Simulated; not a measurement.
Consider the following.

Relaxed Bi$_{2}$Se$_{3}$ (Bi2Te3 type, space group R-3m):

```xyz
5
Lattice="2.0722 1.1964 9.4827 -2.0722 1.1964 9.4827 0.0000 -2.3927 9.4827" Properties=species:S:1:pos:R:3 pbc="T T T"
Bi     0.0000     0.0000    11.4041
Bi     0.0000     0.0000    17.0439
Se     0.0000     0.0000     0.0000
Se     0.0000     0.0000     5.9889
Se     0.0000     0.0000    22.4591
```

In this cell atom 4 (Se, nearest neighbour Bi at 2.863 Å; its periodic images, 4.1 Å or more away, move with it) is moved by s towards the nearest neighbour, unit vector (0.724, -0.418, 0.549); all other atoms and the cell stay fixed.

Method: PBE-D3(BJ) (plane waves to 420 eV, PAW, scalar-relativistic). k mesh 8×8×8 (Γ-centred), Fermi-Dirac smearing 0.05 eV. The energy includes the smearing's −TS. Bi2Se3 was relaxed with its symmetry unable to fall. Spin-orbit coupling is left out, though Bi is heavy. The zero of ΔE is the undisplaced structure.

The scan covers s from -0.570 to 0.570 Å in 11 points.

Problem. Is this a single well or a double well?

Solution. A single well with its minimum at or next to zero displacement.

Problem. Is the energy the same for displacements of ±0.570 Å, and if not, which side lies higher?

Solution. Not even: the positive side lies higher at ±0.570 Å. With its periodic images moving along, the atom's site symmetry in this cell is 3m.

Problem. What force acts on the atom along the line at s = -0.570 Å?

Solution. 1.39 eV/Å.

Problem. What is the energy change at s = 0.570 Å?

Solution. 1381 meV/cell.

Problem. What is the force constant k = d²E/ds² of this move at s = 0?

Solution. 4.74 eV/Å².

(For displaced atoms, the force is minus the slope of the energy, and its curvature is a force constant, which sets phonon frequencies.)
